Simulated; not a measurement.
Input:

IrW:
```cif
data_IrW
_chemical_formula_sum 'Ir1 W1'
_space_group_name_H-M_alt 'P 1'
_space_group_IT_number 1
_cell_length_a 3.12156
_cell_length_b 3.12156
_cell_length_c 3.12156
_cell_angle_alpha 90.000
_cell_angle_beta 90.000
_cell_angle_gamma 90.000
loop_
_space_group_symop_operation_xyz
  'x, y, z'
loop_
_atom_site_label
_atom_site_type_symbol
_atom_site_fract_x
_atom_site_fract_y
_atom_site_fract_z
_atom_site_occupancy
Ir1 Ir 0.00000 0.00000 0.00000 1
W1 W 0.50000 0.50000 0.50000 1
```

This is the PBEsol-relaxed structure.

Problem. All from the unnamed program at the PBEsol level (PAW), unless another level is named. Predict the bulk modulus (Birch–Murnaghan fit).

Solution. 328 GPa.

Problem. Next, the elastic constants (relaxed ions, GPa)?

Solution. C11 = -1.7, C12 = 494, C44 = 96.9.

Space group Pm-3m (CsCl type). The start of the workflow was typed in or built on a structure type; neither database checked (COD, Materials Project) lists it. COD files the formula under space group No. 51, so this cell is another polymorph or a model. Whether it is the stable phase at ambient conditions was not checked. Symmetry was held in the PBEsol relaxation. At this level the phase is dynamically unstable (imaginary phonons). The run is not spin-polarised. Its formation energy is positive at this level, so the cell may be metastable or incomplete. As this level gives no gap, shear constants depend on the k-mesh and smearing (Fermi–Dirac, 0.1 eV here). On the denser mesh and wider smearing of the elastic run this cell carries a stress of 0.3 GPa. Scalar-relativistic: spin–orbit coupling is off unless named, which matters more the heavier the elements.

Potentials: the earlier of the program's two PAW sets. The files were generated under PBE; for other functionals the program regenerates the frozen cores, and for LDA and PBEsol the local potential too.
